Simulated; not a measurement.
Phonons of ThSb (rocksalt structure)

Method: PBEsol, scalar-relativistic; no spin polarisation; PAW, 420 eV, Gaussian smearing of 0.15 eV; PAW files: the program's generated set soft_2.

```
CELL_PARAMETERS angstrom
0.00000 3.14741 3.14741
3.14741 0.00000 3.14741
3.14741 3.14741 0.00000
ATOMIC_POSITIONS crystal
Th 0.50000 0.50000 0.50000
Sb 0.00000 0.00000 0.00000
```

The start was a prototype's sites filled with these elements; the Crystallography Open Database holds the compound in this structure.

Force constants come from finite displacements in a 2×2×2 supercell (the unit cell's 10×10×10 k-mesh, folded to it); the long-range dipole term is not included. Points in reciprocal vectors of this cell: Γ = (0.000, 0.000, 0.000), X = (0.500, 0.000, 0.500), U = (0.625, 0.250, 0.625), K = (0.375, 0.375, 0.750), L = (0.500, 0.500, 0.500), W = (0.500, 0.250, 0.750).

Question: Is the structure dynamically stable along this path, and where does the spectrum end?

Answer: Yes: no branch is imaginary beyond numerical noise. The highest frequency is 162 cm⁻¹, at Γ. Points that don't fit the supercell are interpolated.

Frequencies at the named points (cm⁻¹, imaginary ones negative):
| point | ω (cm⁻¹) |
| --- | --- |
| Γ | 0 0 0 162 162 162 |
| X | 41 44 44 154 155 155 |
| U | 39 66 68 145 147 155 |
| K | 39 66 68 145 147 155 |
| L | 87 87 89 133 133 140 |
| W | 41 41 94 131 155 155 |

Question: What does the harmonic approximation give for the vibrational free energy, entropy and heat capacity?

Answer: Zero-point energy 19.5 meV/atom.
```
T (K)  F_vib (meV/atom)  S (J/K per mole of atoms)  C_V (J/K per mole of atoms)
  100              10.3                       20.2                         20.3
  200             -19.4                       35.7                         23.6
  300             -61.7                       45.4                         24.3
  400            -112.6                       52.4                         24.6
  500            -169.9                       57.9                         24.7
  600            -232.4                       62.5                         24.8
  700            -299.1                       66.3                         24.8
  800            -369.6                       69.6                         24.9
  900            -443.3                       72.5                         24.9
 1000            -519.8                       75.2                         24.9
```

The highest mode, 162 cm⁻¹, is worth 230 K. At 300 K the heat capacity has reached 98 % of the classical limit 3R = 24.9 J/K per mole of atoms, since all modes lie under k_BT.

The crystal is a metal or nearly so; low and unstable modes depend on mesh and smearing.

Cost: 72 s on 4 threads of Arm Neoverse V2, with other jobs on the host, peak memory 2.4 GiB.

No spin–orbit coupling, a notable omission for heavy elements.
